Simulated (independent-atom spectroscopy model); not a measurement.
**X-ray reflectivity of Bi₂Se₃ / WO₃ / GaP / Pt / InP**

Calculated: specular X-ray reflectivity by Parratt recursion with Névot-Croce roughness and Henke factors; no beam divergence or background; θ is the grazing angle of incidence, not 2θ. Photon energy 17479.3 eV; layers from the top.

```
 layer  density (g/cm³)  thickness (nm)  roughness of its top (nm)
Bi₂Se₃             6.09             2.4                       0.33
   WO₃             6.22            1.67                       0.47
   GaP             3.98            5.66                       0.28
    Pt            20.68            2.28                       0.59
   InP             4.81       substrate                       0.27
```

(θ (°), log₁₀ R): (0.090, -0.06), (0.130, -0.11), (0.170, -0.46), (0.210, -1.05), (0.250, -0.76), (0.290, -0.86), (0.330, -1.23), (0.370, -1.62), (0.410, -1.60), (0.450, -1.64), (0.490, -1.89), (0.530, -2.23), (0.570, -2.31), (0.610, -2.35), (0.650, -2.63), (0.690, -3.25), (0.730, -3.46), (0.770, -3.20), (0.810, -3.35), (0.850, -4.01), (0.890, -4.75), (0.930, -4.01), (0.970, -4.04), (1.010, -4.47), (1.050, -4.34), (1.090, -4.09), (1.130, -4.20), (1.170, -4.65), (1.210, -4.65), (1.250, -4.32), (1.290, -4.32), (1.330, -4.63), (1.370, -5.07), (1.410, -4.91), (1.450, -4.82), (1.490, -5.02), (1.530, -5.31), (1.570, -5.20), (1.610, -5.15), (1.650, -5.40)

The reflectivity stays below one half from 0.17° on. Away from its ends the grid shows 8 minima deeper than 0.02 in log₁₀ R, and log₁₀ R is -5.4 at 1.65°.
